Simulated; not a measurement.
## Hypothetical Se (diamond): frozen-phonon scan

Starting cell, hypothetical Se (diamond):

```yaml
crystal:
  lattice:
    - [0.00000, 6.22274, 6.22274]
    - [3.11137, 0.00000, 3.11137]
    - [3.11137, 3.11137, 0.00000]
  atoms:
    - { symbol: Se, position: [0.12500, 0.25000, 0.25000] }
    - { symbol: Se, position: [0.62500, 0.25000, 0.25000] }
    - { symbol: Se, position: [0.00000, 0.00000, 0.00000] }
    - { symbol: Se, position: [0.50000, 0.00000, 0.00000] }
```

The atoms are displaced by Q × the pattern below (from a DFPT mode at L = (0.5, 0.0, 0.0), largest move 1; Q in Å), at fixed cell. (q is in reciprocal vectors of the primitive cell; the cell shown is doubled to hold the pattern.)

```json
[
 {"atom": "Se1", "x": "0.577", "y": "-0.577", "z": "-0.577"},
 {"atom": "Se2", "x": "-0.577", "y": "0.577", "z": "0.577"},
 {"atom": "Se3", "x": "-0.577", "y": "0.577", "z": "0.577"},
 {"atom": "Se4", "x": "0.577", "y": "-0.577", "z": "-0.577"}
]
```

Level of theory: PBEsol (plane waves to 420 eV, PAW, scalar-relativistic). k mesh 13×13×13 (Γ-centred), Fermi-Dirac smearing 0.05 eV. Energies are smeared free energies. With partly filled bands, energies and forces of such displacements shift with the k mesh and the smearing. Se was placed on the diamond prototype; in this space group it isn't among the measured cells at hand, so it is a hypothetical phase, unless it forms under other conditions. Se was relaxed with its symmetry unable to fall, and the cell is a saddle point: other modes, at Γ and at L, are imaginary, so the single well along this mode doesn't make the structure stable. The zero of ΔE is the undisplaced structure.

```tsv
Q (Å)	ΔE (eV/cell)	−dE/dQ from forces (eV/Å)
-0.180	0.159	1.558
-0.150	0.115	1.396
-0.120	0.076	1.191
-0.090	0.044	0.942
-0.060	0.020	0.653
-0.030	0.005	0.334
0.000	0.000	0.000
0.030	0.005	-0.334
0.060	0.020	-0.653
0.090	0.044	-0.942
0.120	0.076	-1.191
0.150	0.115	-1.396
0.180	0.159	-1.558
```

Summary:

```
Property                                                                                                             Result
-----------------------------------------------------------  --------------------------------------------------------------
Energy at Q = 0.180 Å                                                                                          159 meV/cell
Space group of the distorted cell                                                        R-3m (No. 166), lowered from Fd-3m
Symmetry of the curve                                                                         even: the same for both signs
Shape of the curve                                           a single well with its minimum at or next to zero displacement
Harmonic wavenumber from the curvature (finite differences)                                                         98 cm⁻¹
Wavenumber by perturbation theory (DFPT, on another k mesh)                                                         98 cm⁻¹
```

(A displaced cell: forces are minus the slopes of the energy, force constants its curvatures, and phonons follow from these.)
